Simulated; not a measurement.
Li:
```yaml
crystal:
  lattice:
    - [1.54769, 0.89356, 7.59041]
    - [-1.54769, 0.89356, 7.59041]
    - [0.00000, -1.78712, 7.59041]
  atoms:
    - { symbol: Li, position: [0.77776, 0.77776, 0.77776] }
    - { symbol: Li, position: [0.22224, 0.22224, 0.22224] }
    - { symbol: Li, position: [0.00000, 0.00000, 0.00000] }
```

Relaxed with r²SCAN. Special points in fractions of this cell's reciprocal vectors: Γ (0.000, 0.000, 0.000); T (0.500, 0.500, 0.500); H2 (0.824, 0.176, 0.500); H0 (0.500, -0.176, 0.176); L (0.500, 0.000, 0.000); S0 (0.338, -0.338, 0.000); S2 (0.662, 0.000, 0.338); F (0.500, 0.000, 0.500).

Task: List the band energies nearest the Fermi level at these points for r²SCAN (plane waves, PAW).

Result: In eV from the Fermi level; about four levels below and three above (degenerate sets whole), none deeper than 8.9 eV; points with the same levels are listed once.

```tsv
k	below	above
Γ	-3.88 -1.74 -1.74	5.99 5.99 13.85 13.85
T	-3.33 -3.33	0.02 2.99 11.17
H2	–	1.62 1.95 2.32
L	-0.04	0.88 1.15 3.88
S0	–	1.61 2.10 2.32
F	–	0.27 0.37 1.24
```

Space group R-3m (9R (Sm type)). The first step of the workflow began from a Materials Project structure, measured or hypothetical; the Crystallography Open Database files this formula in space group No. 166, but the cells were not matched. It is not the phase usual at ambient conditions (space group No. 229). Symmetry was held in the r²SCAN relaxation; whether a distortion lowers the energy is not shown.

Potentials: the later of the program's two PAW sets.
